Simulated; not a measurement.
La2Zr2O7 in space group Fd-3m (No. 227; La on 16c, Zr on 16d, O on 8a, O on 48f) under volume change, r²SCAN (plane waves, PAW), atoms relaxed at each volume in a fixed cubic cell.

| V (Å³/atom) | E − E(relaxed) (meV/atom) | P (GPa) | gap on the k-mesh (eV) |
|---|---|---|---|
| 13.075 | 72.5 | 19.48 | 4.48 |
| 13.506 | 30.5 | 11.95 | 4.51 |
| 13.937 | … | … | … |
| 14.368 | 0.0 | 0.00 | 4.56 |
| 14.799 | 6.5 | -4.72 | 4.57 |
| 15.231 | 24.8 | -8.75 | 4.57 |
| 15.662 | … | … | … |

Task: Some entries are withheld; supply them.

Result: 
- 13.937, E − E(relaxed) (meV/atom): 7.2
- 13.937, P (GPa): 5.51
- 13.937, gap on the k-mesh (eV): 4.54
- 15.662, E − E(relaxed) (meV/atom): 53.1
- 15.662, P (GPa): -12.21
- 15.662, gap on the k-mesh (eV): 4.46

Task: What does a third-order Birch–Murnaghan fit give for V₀, B₀ and B′?

Result: V₀ = 14.37 Å³/atom, B₀ = 170 GPa, B′ = 4.2.

The workflow started from a Materials Project entry (that database holds measured and hypothetical structures alike); the Crystallography Open Database files this formula in space group No. 227, but the cells were not matched. Whether it is the stable phase at ambient conditions was not checked. Symmetry was held in the r²SCAN relaxation; its stability against distortions is not shown here. The run is not spin-polarised. Spin–orbit coupling is left out wherever it is not named.

Potentials: the earlier of the program's two PAW sets. The files were generated under PBE; for other functionals the program regenerates the frozen cores, and for LDA and PBEsol the local potential too.
